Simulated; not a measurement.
CoH₂Si₂:
```yaml
crystal:
  lattice:
    - [4.00375, 0.00000, 0.00000]
    - [0.00000, 6.94770, 0.00000]
    - [0.00000, 0.00000, 34.00000]
  atoms:
    - { symbol: H, position: [0.50000, 0.16687, 0.55633] }
    - { symbol: Si, position: [0.50000, 0.16671, 0.51210] }
    - { symbol: Co, position: [0.00000, 0.00000, 0.50000] }
    - { symbol: Si, position: [0.00000, 0.33329, 0.48790] }
    - { symbol: H, position: [0.00000, 0.33313, 0.44367] }
    - { symbol: H, position: [0.00000, 0.66687, 0.55633] }
    - { symbol: Si, position: [0.00000, 0.66671, 0.51210] }
    - { symbol: Co, position: [0.50000, 0.50000, 0.50000] }
    - { symbol: Si, position: [0.50000, 0.83329, 0.48790] }
    - { symbol: H, position: [0.50000, 0.83313, 0.44367] }
```
The run is spin-polarised.
The layer is periodic in x and y and isolated along z.

Relaxed with r²SCAN+D4.

Problem. All from r²SCAN+D4 in a plane-wave PAW code, unless another level is named. Give the magnetic order.

Solution. antiferromagnetic.

Space group C2/m, lowered from P-3m1 by the antiferromagnetic order (H-capped MSi2 (111) trilayer-type). The layer was typed in or built on a layer type; whether it exists free-standing was not checked. The r²SCAN+D4 relaxation kept the symmetry of its start, as lowered by the spin order; its stability against distortions is not shown here. The final state is antiferromagnetic, chosen from 3 collinear starts compared on coarse meshes (ties went to the first, and starts can fall back to one state), not a proven ground state. Other orbital occupations within this spin state were not tried. For itinerant 3d metals, meta-GGAs of the SCAN family and hybrids are commonly reported to give too large moments.

Potentials: the later of the program's two PAW sets.
